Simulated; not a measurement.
ZnSiN₂:
```xyz
16
Lattice="5.2345 0.0000 0.0000 0.0000 6.2533 0.0000 0.0000 0.0000 5.0220" Properties=species:S:1:pos:R:3 pbc="T T T"
Zn     4.7969     5.4747     4.9959
Zn     0.4376     0.7786     2.4849
Zn     3.0548     2.3481     2.4849
Zn     2.1797     3.9052     4.9959
Si     2.9978     5.4710     2.4802
Si     2.2367     0.7823     4.9912
Si     4.8540     2.3443     4.9912
Si     0.3806     3.9090     2.4802
N      2.9079     5.6355     0.7433
N      2.3266     0.6178     3.2543
N      4.9438     2.5088     3.2543
N      0.2907     3.7445     0.7433
N      3.1807     2.1770     0.4485
N      2.0538     4.0763     2.9595
N      4.6710     5.3036     2.9595
N      0.5635     0.9497     0.4485
```

Relaxed with r²SCAN. Special points in fractions of this cell's reciprocal vectors: Γ (0.000, 0.000, 0.000); X (0.500, 0.000, 0.000); S (0.500, 0.500, 0.000); Y (0.000, 0.500, 0.000); Z (0.000, 0.000, 0.500); U (0.500, 0.000, 0.500); R (0.500, 0.500, 0.500); T (0.000, 0.500, 0.500).

Question: List the band energies nearest the valence-band maximum at these points for r²SCAN (plane waves, PAW).

Answer: In eV from the valence-band maximum; about four levels below and three above (degenerate sets whole), none deeper than 8.9 eV; points with the same levels are listed once.

```
k                    below                above
-  -----------------------  -------------------
Γ  -0.38 -0.37 -0.36 -0.28       3.86 6.16 6.26
X  -0.47 -0.47 -0.15 -0.15  5.48 5.48 6.76 6.76
S  -0.61 -0.61 -0.38 -0.38  6.59 6.59 6.75 6.75
Y  -0.78 -0.78 -0.50 -0.50  5.72 5.72 5.85 5.85
Z  -0.42 -0.42 -0.25 -0.25  5.61 5.61 5.90 5.90
U  -0.41 -0.41 -0.41 -0.41  5.93 5.93 5.93 5.93
R  -0.54 -0.54 -0.39 -0.39  6.02 6.02 6.51 6.51
T    -0.81 -0.81 0.00 0.00  6.31 6.31 6.77 6.77
```

Space group Pna2_1. The cell was relaxed with r²SCAN under the symmetry of its start.

Potentials: the earlier of the program's two PAW sets.
